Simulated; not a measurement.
A run. Input:

Input:
```yaml
crystal:
  lattice:
    - [4.1691580703, 0.0, 0.0]
    - [-2.0845790352, 3.6105968013, 0.0]
    - [0.0, 0.0, 7.1452588908]
  atoms:
    - { symbol: Ca, position: [0.0, 0.0, 0.0] }
    - { symbol: Al, position: [0.6666666667, 0.3333333333, 0.3721425543] }
    - { symbol: Al, position: [0.3333333333, 0.6666666667, 0.6278574457] }
    - { symbol: Ge, position: [0.3333333333, 0.6666666667, 0.2612460077] }
    - { symbol: Ge, position: [0.6666666667, 0.3333333333, 0.7387539923] }
kpoints:
  mp_grid: { grid: [11, 11, 6] }
hamiltonian:
  xc: r2scan
  pseudopotentials: { kind: paw }
scf:
  occupations: { method: gaussian, width: 0.05 }
relax:
  f_tol: 0.01
  max_steps: 60
  cell: { stress_tol: 0.008 }
output: { eigenvalues: true }
```

Output (shortened):

```
Pseudopotential: Ca, paw, valence charge 10
Pseudopotential: Al, paw, valence charge 3
Pseudopotential: Ge, paw, valence charge 14
Functional definition: r2SCAN
Crystal: 5 atoms, lattice volume = 107.559 Å³
Basis set: ecut = 500 eV, 2709 PW (Γ), exchange–correlation on 128×128×216 points (64 copies of the dense FFT grid, shifted against one another)
Bands: 27, of which v1, the nominal top of the filled ones, is band 22 counted from 1 (21 counted from 0)
Symmetry: 12 space group operations
Space group: P-3m1 (ITA 164), of the structure as read, at distance tolerance 4.8e-5 Å
k-points: 84 of 726
SCF iter   1: F=—  HF=-11510.645002 eV  |F-HF|=—  |Δ(HF+E_count)|=         —  Δρ=5.88e-3  dr2=6.05e-2  dr2_τ=1.89e-2  ethr=1.77e-3  ⟨swp⟩=8.3  Hψ=11599  notcnv=0
preconditioner: auto → Kerker (q_TF=auto, 2.351 Å⁻¹)
SCF iter   2: F=—  HF=-11510.720819 eV  |F-HF|=—  |Δ(HF+E_count)|=   7.58e-2  Δρ=3.25e-3  dr2=2.15e-2  dr2_τ=1.10e-4  ethr=1.37e-4  ⟨swp⟩=2.4  Hψ=5083  notcnv=0  defer=78
preconditioner: auto → Resta (q_TF=auto, 2.351 Å⁻¹)
SCF iter   3: F=—  HF=-11510.715638 eV  |F-HF|=—  |Δ(HF+E_count)|=   5.18e-3  Δρ=1.39e-3  dr2=3.47e-3  dr2_τ=8.27e-5  ethr=4.89e-5  ⟨swp⟩=2.9  Hψ=3913  notcnv=0  defer=78
SCF iter   4: F=—  HF=-11510.714982 eV  |F-HF|=—  |Δ(HF+E_count)|=   6.56e-4  Δρ=3.52e-4  dr2=1.08e-4  dr2_τ=1.06e-5  ethr=7.88e-6  ⟨swp⟩=2.1  Hψ=3262  notcnv=0  defer=78
SCF iter   5: F=—  HF=-11510.715038 eV  |F-HF|=—  |Δ(HF+E_count)|=   5.61e-5  Δρ=8.08e-5  dr2=1.05e-5  dr2_τ=2.21e-7  ethr=2.45e-7  ⟨swp⟩=2.0  Hψ=3113  notcnv=0  defer=78
SCF iter   6: F=—  HF=-11510.715041 eV  |F-HF|=—  |Δ(HF+E_count)|=   2.70e-6  Δρ=2.08e-5  dr2=1.11e-6  dr2_τ=4.31e-8  ethr=2.39e-8  ⟨swp⟩=2.0  Hψ=3154  notcnv=0  defer=76
SCF iter   7: F=-11510.715041 eV  HF=-11510.715041 eV  |F-HF|=1.44e-8  |Δ(HF+E_count)|=   1.53e-7  Δρ=5.40e-6  dr2=5.00e-8  dr2_τ=9.67e-10  ethr=2.27e-10  ⟨swp⟩=8.1  Hψ=10157  notcnv=0
SCF 1 converged in 7 iterations: F = -11510.715041 eV  dr2 = 5.00e-8
relax step   1: F+E_penalty+E_count = -11510.71504101 eV  Δ(F+E_penalty+E_count) = +0.000e0 eV  max|allowed force component| = 6.784e-3 eV/Å  Δτ_max = 0.0000 Å  P = +0.034 GPa  Ω = 107.559 Å³  (7 SCF iters, dr2 threshold 1.00e-7 eV, accepted)
Crystal: 5 atoms, lattice volume = 107.666 Å³
Basis set: ecut = 500 eV, 2721 PW (Γ), exchange–correlation on 128×128×216 points (64 copies of the dense FFT grid, shifted against one another)
iter 1 solved again at ethr=1.38e-7 eV; its pass at ethr=3.10e-3 eV (dr2=6.05e-5 eV) is discarded
SCF iter   1: F=—  HF=-11510.715003 eV  |F-HF|=—  |Δ(HF+E_count)|=         —  Δρ=1.33e-4  dr2=6.04e-5  dr2_τ=4.66e-5  ethr=1.38e-7  ⟨swp⟩=2.5  Hψ=11942  notcnv=0
preconditioner: auto → Kerker (q_TF=auto, 2.350 Å⁻¹)
SCF iter   2: F=—  HF=-11510.715053 eV  |F-HF|=—  |Δ(HF+E_count)|=   4.98e-5  Δρ=9.09e-5  dr2=3.39e-5  dr2_τ=7.82e-8  ethr=1.37e-7  ⟨swp⟩=2.0  Hψ=2839  notcnv=0
SCF iter   3: F=—  HF=-11510.715047 eV  |F-HF|=—  |Δ(HF+E_count)|=   5.53e-6  Δρ=4.13e-5  dr2=9.18e-7  dr2_τ=8.55e-8  ethr=7.71e-8  ⟨swp⟩=2.0  Hψ=2656  notcnv=0
SCF iter   4: F=—  HF=-11510.715045 eV  |F-HF|=—  |Δ(HF+E_count)|=   2.41e-6  Δρ=1.47e-5  dr2=3.53e-7  dr2_τ=9.85e-9  ethr=2.09e-9  ⟨swp⟩=2.0  Hψ=4012  notcnv=0
SCF iter   5: F=—  HF=-11510.715045 eV  |F-HF|=—  |Δ(HF+E_count)|=   1.06e-7  Δρ=7.32e-6  dr2=1.14e-7  dr2_τ=8.55e-10  ethr=8.03e-10  ⟨swp⟩=2.0  Hψ=4031  notcnv=0
SCF iter   6: F=—  HF=-11510.715045 eV  |F-HF|=—  |Δ(HF+E_count)|=   3.54e-8  Δρ=2.70e-6  dr2=1.76e-8  dr2_τ=2.70e-10  ethr=2.59e-10  ⟨swp⟩=2.0  Hψ=4031  notcnv=0
SCF iter   7: F=-11510.715045 eV  HF=-11510.715045 eV  |F-HF|=2.93e-10  |Δ(HF+E_count)|=  9.42e-10  Δρ=1.03e-6  dr2=2.05e-9  dr2_τ=6.05e-11  ethr=2.13e-11  ⟨swp⟩=4.1  Hψ=7025  notcnv=0
SCF 2 converged in 7 iterations: F = -11510.715045 eV  dr2 = 2.05e-9
relax step   2: F+E_penalty+E_count = -11510.71504489 eV  Δ(F+E_penalty+E_count) = -3.886e-6 eV  max|allowed force component| = 4.112e-3 eV/Å  Δτ_max = 0.0020 Å  P = -0.008 GPa  Ω = 107.666 Å³  energy of the carried Pulay correction = -1.790e-5 eV  (7 SCF …
Crystal: 5 atoms, lattice volume = 107.640 Å³
iter 1 solved again at ethr=1.03e-8 eV; its pass at ethr=3.10e-3 eV (dr2=4.52e-6 eV) is discarded
SCF iter   1: F=—  HF=-11510.715050 eV  |F-HF|=—  |Δ(HF+E_count)|=         —  Δρ=3.89e-5  dr2=4.54e-6  dr2_τ=3.94e-6  ethr=1.03e-8  ⟨swp⟩=2.0  Hψ=11503  notcnv=0
preconditioner: auto → Kerker (q_TF=auto, 2.350 Å⁻¹)
SCF iter   2: F=—  HF=-11510.715053 eV  |F-HF|=—  |Δ(HF+E_count)|=   3.25e-6  Δρ=2.62e-5  dr2=2.55e-6  dr2_τ=6.04e-9  ethr=1.03e-8  ⟨swp⟩=2.0  Hψ=2881  notcnv=0
SCF iter   3: F=—  HF=-11510.715053 eV  |F-HF|=—  |Δ(HF+E_count)|=   1.45e-7  Δρ=1.13e-5  dr2=6.31e-8  dr2_τ=4.80e-9  ethr=5.79e-9  ⟨swp⟩=2.0  Hψ=2653  notcnv=0
SCF iter   4: F=—  HF=-11510.715053 eV  |F-HF|=—  |Δ(HF+E_count)|=   4.14e-8  Δρ=4.07e-6  dr2=2.72e-8  dr2_τ=5.72e-10  ethr=1.43e-10  ⟨swp⟩=2.0  Hψ=4027  notcnv=0
SCF iter   5: F=—  HF=-11510.715053 eV  |F-HF|=—  |Δ(HF+E_count)|=   7.74e-9  Δρ=2.08e-6  dr2=8.88e-9  dr2_τ=6.97e-11  ethr=6.19e-11  ⟨swp⟩=2.0  Hψ=4031  notcnv=0
SCF iter   6: F=—  HF=-11510.715053 eV  |F-HF|=—  |Δ(HF+E_count)|=   3.06e-9  Δρ=6.79e-7  dr2=1.25e-9  dr2_τ=1.04e-11  ethr=2.02e-11  ⟨swp⟩=2.0  Hψ=4031  notcnv=0
SCF iter   7: F=-11510.715053 eV  HF=-11510.715053 eV  |F-HF|=3.27e-11  |Δ(HF+E_count)|=  3.27e-11  Δρ=2.64e-7  dr2=1.51e-10  dr2_τ=2.48e-12  ethr=1.00e-12  ⟨swp⟩=4.0  Hψ=6983  notcnv=0
SCF 3 converged in 7 iterations: F = -11510.715053 eV  dr2 = 1.51e-10
relax step   3: F+E_penalty+E_count = -11510.71505303 eV  Δ(F+E_penalty+E_count) = -8.143e-6 eV  max|allowed force component| = 1.206e-4 eV/Å  Δτ_max = 0.0006 Å  P = +0.001 GPa  Ω = 107.640 Å³  energy of the carried Pulay correction = -1.356e-5 eV  (7 SCF …
Crystal: 5 atoms, lattice volume = 107.640 Å³
iter 1 solved again at ethr=4.10e-7 eV; its pass at ethr=3.10e-3 eV (dr2=1.81e-4 eV) is discarded
SCF iter   1: F=—  HF=-11510.715067 eV  |F-HF|=—  |Δ(HF+E_count)|=         —  Δρ=7.70e-6  dr2=1.40e-9  dr2_τ=5.92e-10  ethr=4.10e-7  ⟨swp⟩=3.0  Hψ=16990  notcnv=0
preconditioner: auto → Kerker (q_TF=auto, 2.350 Å⁻¹)
SCF iter   2: F=—  HF=-11510.715068 eV  |F-HF|=—  |Δ(HF+E_count)|=   1.03e-6  Δρ=3.90e-6  dr2=4.58e-10  dr2_τ=3.25e-9  ethr=3.18e-12  ⟨swp⟩=3.6  Hψ=6074  notcnv=0
SCF iter   3: F=—  HF=-11510.715069 eV  |F-HF|=—  |Δ(HF+E_count)|=   1.91e-7  Δρ=7.36e-7  dr2=4.85e-11  dr2_τ=1.16e-10  ethr=1.04e-12  ⟨swp⟩=3.0  Hψ=4117  notcnv=0
SCF iter   4: F=—  HF=-11510.715069 eV  |F-HF|=—  |Δ(HF+E_count)|=   6.79e-9  Δρ=1.36e-7  dr2=1.71e-11  dr2_τ=3.44e-12  ethr=1.00e-12  ⟨swp⟩=2.6  Hψ=3564  notcnv=0
SCF iter   5: F=—  HF=-11510.715069 eV  |F-HF|=—  |Δ(HF+E_count)|=  1.76e-10  Δρ=3.88e-8  dr2=6.31e-12  dr2_τ=1.05e-13  ethr=1.00e-12  ⟨swp⟩=1.0  Hψ=2268  notcnv=0
SCF iter   6: F=-11510.715069 eV  HF=-11510.715069 eV  |F-HF|=1.82e-12  |Δ(HF+E_count)|=  1.82e-12  Δρ=1.51e-8  dr2=2.69e-13  dr2_τ=2.16e-14  ethr=1.00e-12  ⟨swp⟩=4.1  Hψ=8159  notcnv=0
SCF 4 converged in 6 iterations: F = -11510.715069 eV  dr2 = 2.69e-13
relax step   4: F+E_penalty+E_count = -11510.71506864 eV  Δ(F+E_penalty+E_count) = -1.560e-5 eV  max|allowed force component| = 1.173e-4 eV/Å  Δτ_max = 0.0000 Å  P = +0.001 GPa  Ω = 107.640 Å³  stress off target by 1.18e-3 GPa  SCF on the basis re-selected at …
basis re-selected at this cell: Δ(F+E_penalty+E_count) = -1.560e-5 eV, ΔP = +0.000 GPa vs the last step
the relaxation is at rest under the 12 symmetry operations that the run kept from its start: a minimum is not shown …
SCF converged after 6 iterations
Stability not checked: this state was not tested for a lower state beside it, because too few of the mixer's solves of this state at the end of the SCF gave a …
Free energy (F): -11510.715069 eV
Harris-Foulkes:  -11510.715069 eV  (|F-HF|=1.82e-12)
Internal energy: -11510.714578 eV  (E = F + TS)
E sigma→0 (E₀):  -11510.714823 eV
Entropy (-TS):   -0.000490 eV (-0.098 meV/atom)
Fermi energy:    8.075316 eV
--- Per-component energies (eV) ---
  E_band       = -438.546449
  E_kinetic    = 548.463313
  E_local      = -6012.136404  (includes V_loc(G=0)·N_el)
  E_nonlocal   = 921.570248
  E_hartree    = 2597.245935
  E_xc         = -349.909757
  E_vxc        = -393.723534  (∫ρ·V_xc dr)
  E_paw        = -5877.658087  (= ΣΔE_a)
  E_vpaw       = -718.906874  (= ΣTr[D̂ρ^β])
  E_aug_tail   = 0.000020  (compensation charges beyond the density's cutoff)
  E_vtau       = 21.694909  (kinetic-family band-sum trace: ∫τ·v_τ [+ j·A + Jᵃ·Aᵃ] dr)
  E_ewald      = -3335.777434
  E_core_change = -2.512413  (= ΣΔE_core)
  E_smearing   = -0.000490  (= −TS)
  E_closure    =  0.000000  (closes the sum)
  Σ components = -11510.715069   (vs F -11510.715069, Δ=0.00e0)
  [band-id]    e_kinetic+e_local+e_nonlocal+2·e_hartree+e_vxc+e_vpaw+e_augmentation_tail+e_vtau = -438.546452   (vs E_band -438.546449, Δ=-2.67e-6)
--- Forces (eV/Å), atoms counted from 1 ---
  atom   1  Ca     0.00000000     0.00000000     0.00000000
  atom   2  Al     0.00000000     0.00000000    -0.00011730
  atom   3  Al     0.00000000     0.00000000     0.00011730
  atom   4  Ge     0.00000000     0.00000000    -0.00009806
  atom   5  Ge     0.00000000     0.00000000     0.00009806
  max |Σ_I F_I| component: 7.40e-17 eV/Å
--- Stress (GPa, compression-positive) ---
        0.000681       0.000000       0.000000
        0.000000       0.000681       0.000000
        0.000000       0.000000       0.001183
  P = ⅓ Tr σ = 0.0008 GPa (0.008 kbar)
--- Band table (eV; the first three rows and the last of 84) ---
  k-point 0: bands = ["-34.9737", "-16.4838", "-16.4838", "-16.4803", "-16.4803", "-16.4748", "-16.4745", "-16.4541", "-16.4541", "-16.4534", "-16.4534", "-15.1515", "-15.0815", "-15.0815", "-3.6380", "-1.6297", "2.4210", "6.5157", "6.5157", "7.9570", …
  k-point 1: bands = ["-34.9737", "-16.4847", "-16.4847", "-16.4795", "-16.4795", "-16.4749", "-16.4745", "-16.4541", "-16.4541", "-16.4534", "-16.4534", "-15.1516", "-15.0815", "-15.0815", "-3.5933", "-1.7565", "2.6935", "6.5725", "6.5725", "7.3290", …
  k-point 2: bands = ["-34.9737", "-16.4859", "-16.4859", "-16.4783", "-16.4783", "-16.4749", "-16.4744", "-16.4541", "-16.4541", "-16.4533", "-16.4533", "-15.1517", "-15.0815", "-15.0815", "-3.4889", "-2.0071", "3.3636", "6.1820", "6.7225", "6.7225", …
  k-point 83: bands = ["-34.9690", "-16.4869", "-16.4827", "-16.4819", "-16.4759", "-16.4706", "-16.4702", "-16.4546", "-16.4540", "-16.4531", "-16.4522", "-15.1399", "-15.1245", "-15.1239", "-1.3595", "-1.0581", "2.1414", "2.3619", "3.6522", "4.8445", …
--- Relaxed structure (3 steps of the walk, 3 accepted, 1 SCFs on fresh bases) ---
  F+E_penalty+E_count = -11510.71506864 eV   max|allowed force component| = 1.173e-4 eV/Å   (the final SCF, on the basis selected at the relaxed cell)
  cell:  # Å, volume = 107.6399 Å³
    - [4.169236233366775, 2.8868210371473355e-11, 1.8157170961653765e-19]
    - [-2.084618116708388, 3.61066449245974, -1.3998429478975483e-19]
    - [3.111843807735184e-19, 0.0, 7.150386695597878]
  atoms:
    - { symbol: Ca, position: [0.0, 0.0, 0.0] }
    - { symbol: Al, position: [0.6666666666666665, 0.33333333333333326, 0.3722267406038309] }
    - { symbol: Al, position: [0.3333333333333332, 0.6666666666666666, 0.6277732593961689] }
    - { symbol: Ge, position: [0.3333333333333332, 0.6666666666666666, 0.2614333892193437] }
    - { symbol: Ge, position: [0.6666666666666665, 0.33333333333333326, 0.7385666107806563] }
```

Cost: very roughly 90 core-seconds on shared cores.

The first step of the workflow began from a Materials Project structure, measured or hypothetical; the Crystallography Open Database files this formula in space group No. 164, but the cells were not matched. Its standing as an ambient phase is unchecked. The r²SCAN relaxation kept the symmetry of its start; its stability against distortions is not shown here. Scalar-relativistic: spin–orbit coupling is off unless named, which matters more the heavier the elements.

Potentials: the later of the program's two PAW sets.

The program is a plane-wave DFT code.
